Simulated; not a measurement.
How far is this ZnS3 from the hull?

Computed with an electronic-structure code, DFT PBE, scalar-relativistic, plane waves, PAW. Settings: cutoff 420 eV, Γ-centred meshes spaced at most about 0.3 Å⁻¹, and about 0.25 Å⁻¹ or finer for metals (2π included), Gaussian smearing. No spin polarisation.

Formation energies are uncorrected and refer to the elements' standard structures at the same level.

These are static total energies at zero pressure. The reference form of S is held partly by dispersion forces, which this level lacks.

The competitors are the elements and 1 reference phase of this chemical system (from databases or known types: ZnS), relaxed at the same level; other known phases may be missing.

The candidate was reached from: random cell.

Space group P6/mmm (No. 191). a = 4.887 Å, b = 4.887 Å, c = 3.746 Å, α = 90.00°, β = 90.00°, γ = 120.00°
```json
{"atom": "Zn", "site": "1b", "symmetry": "6/mmm", "x": "0.0000", "y": "0.0000", "z": "0.5000"}
{"atom": "S", "site": "3f", "symmetry": "mmm", "x": "0.5000", "y": "0.0000", "z": "0.0000"}
```

Task: Where does it stand against these competitors?

Result: Not stable. Its formation energy is 0.581 eV/atom. The lowest competing mixture at this composition is this:

```
phase      space group   source  share of atoms  ΔE_f (eV/atom)
    S                -  element          0.5000         -0.0011
  ZnS  F-43m (No. 216)      COD          0.5000          -0.822
```

The lowest database cell of S (-0.0011) lies slightly below the reference, hence the non-zero entry.

The mixture lies at -0.412 eV/atom, and the candidate lies 0.99 eV/atom above it. The candidate matches no cell in the subsets of the Crystallography Open Database and the Materials Project at hand. A phase this far over the hull is unlikely to be made.
